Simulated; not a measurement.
**Energy ranking of NaHfO structures**

Computed with DFT PBE, scalar-relativistic, plane waves, PAW. All cells share a 420 eV cutoff and Γ-centred k meshes spaced at most about 0.3 Å⁻¹ (about 0.25 or finer for metals, 2π included). No spin polarisation.

Formation energies are uncorrected and refer to the elements' standard structures at the same level (O₂ as a molecule).

Temperature and zero-point effects are left out. Larger cells and other orderings weren't all tried, so the list isn't exhaustive. The k mesh leaves some 4 meV/atom of noise in the energy of each metallic cell. Spin–orbit coupling, which can matter for Hf, is left out. In P4/mmm at 16.9 Å³/atom, P4/mmm at 18.5 Å³/atom, P-6m2, P4/mmm at 17.9 Å³/atom an odd number of electrons in the primitive cell allows no gap without spin; a larger cell or a magnetic state could open one. A magnetic state wasn't ruled out in cells without spin, among them P4/mmm at 16.9 Å³/atom, P4/mmm at 18.5 Å³/atom, P-6m2, P4/mmm at 17.9 Å³/atom.

Invented guesses were relaxed alike, and ends that match in structure were merged. ΔE counts from the first row. Coordination counts O atoms around Hf and Na (those within 1.25 times the shortest such distance or 1.15 times the sum of covalent radii, 1.27 where that leaves under three; a plus sign parts nearer from farther groups; the shortest distance is added where it exceeds 1.18 times the sum of covalent radii; a slash parts the counts of unlike sites). The ends were matched against large subsets of the Crystallography Open Database and the Materials Project, so a missing match doesn't prove that a structure is unreported.

| # | reached from | type and space group | atoms | Å³/atom | coordination | ΔE (meV/atom) | gap on mesh (eV) | in databases |
| --- | --- | --- | --- | --- | --- | --- | --- | --- |
| 1 | a relaxed cell, shaken at random and relaxed again | Pmm2 (No. 25) | 6 | 18.7 | Na 2+2 from 3.1 Å/4, Hf 2/4 | 0 | 0.00 | no match |
| 2 | YCoC type (P4/mmm) | P4/mmm (No. 123) | 3 | 16.9 | Na 4, Hf 2 | 109 | 0.00 | no match |
| 3 | MgNiH type (P4/mmm) | P4/mmm (No. 123) | 3 | 18.5 | Na 2 from 2.9 Å, Hf 4 | 152 | 0.00 | no match |
| 4 | BaCuGe type (P-6m2) | P-6m2 (No. 187) | 3 | 22.5 | Na 6 from 3.7 Å, Hf 3 | 164 | 0.00 | no match |
| 5 | DyZnGa type (P6_3/mmc) | P6_3/mmc (No. 194) | 6 | 22.7 | Na 6 from 3.7 Å, Hf 3 | 168 | 0.00 | no match |
| 6 | LuCoC type (P4_2/mmc) | P4_2/mmc (No. 131) | 6 | 20.4 | Na 4 from 2.8 Å, Hf 2 | 296 | 0.00 | no match |
| 7 | random cell | P4/mmm (No. 123) | 6 | 21.8 | Na 4 from 3.0 Å, Hf 2 | 934 | 0.00 | no match |
| 8 | random cell | P4/mmm (No. 123) | 3 | 17.9 | Na 4, Hf 8 from 3.6 Å | 1780 | 0.00 | no match |

The lowest: Space group Pmm2 (No. 25), orthorhombic, a = 3.165 Å, b = 5.441 Å, c = 6.501 Å. Around Na on its first site lie 2 O at 3.14 Å, 2 Na at 3.17 Å, 4 Hf at 3.38–3.44 Å, 4 Na at 3.42 Å, 2 Hf at 3.85 Å and 2 O at 3.87 Å; Na on its second site is surrounded by 4 O at 2.62 Å, 2 Na at 3.17 Å, 4 Na at 3.42 Å and 4 Hf at 3.44–3.49 Å; around Hf on its first site lie 4 O at 2.15 Å, 6 Hf at 3.17–3.27 Å, 4 Na at 3.38–3.49 Å and 2 Na at 3.85 Å; around Hf on its second site lie 2 O at 2.08 Å, 6 Hf at 3.17–3.27 Å and 4 Na at 3.44 Å; O is surrounded by 3 Hf at 2.08–2.15 Å, 1 O at 2.61 Å, 2 Na at 2.62 Å, 1 O at 2.83 Å, 1 Na at 3.14 Å, 2 O at 3.17 Å, 2 Hf at 3.79 Å and 1 Na at 3.87 Å. Its energy over the elements is −1.40 eV/atom. A negative formation energy is needed for stability but isn't enough: competing phases decide. An observed structure of this formula, if there is one, may be missing.

```
Na Hf O
1.0
     3.16531    0.00000    0.00000
     0.00000    5.44073    0.00000
     0.00000    0.00000    6.50055
Na Hf O
2 2 2
Direct
  0.50000 0.00000 0.28363
  0.00000 0.50000 0.48803
  0.00000 0.00000 0.82336
  0.50000 0.50000 0.95854
  0.50000 0.76021 0.72334
  0.50000 0.23979 0.72334
```

The second: Space group P4/mmm (No. 123), tetragonal, a = 3.495 Å, c = 4.146 Å. Around Na lie 4 O at 2.47 Å, 8 Hf at 3.23 Å and 4 Na at 3.49 Å; Hf has 2 O at 2.07 Å, 8 Na at 3.23 Å and 4 Hf at 3.49 Å; around O lie 2 Hf at 2.07 Å and 4 Na at 2.47 Å. Counting O atoms around Hf and Na, the first has Na 2+2 from 3.1 Å/4, Hf 2/4 and the second has Na 4, Hf 2. Shaken at random and relaxed again, row 8 falls into row 1, 1.78 eV/atom lower, so it is a saddle point or a shallow minimum. Cells without such a test can be saddle points. Some structure types and database cells were kept out of the candidates from the start, so a known form may be missing.
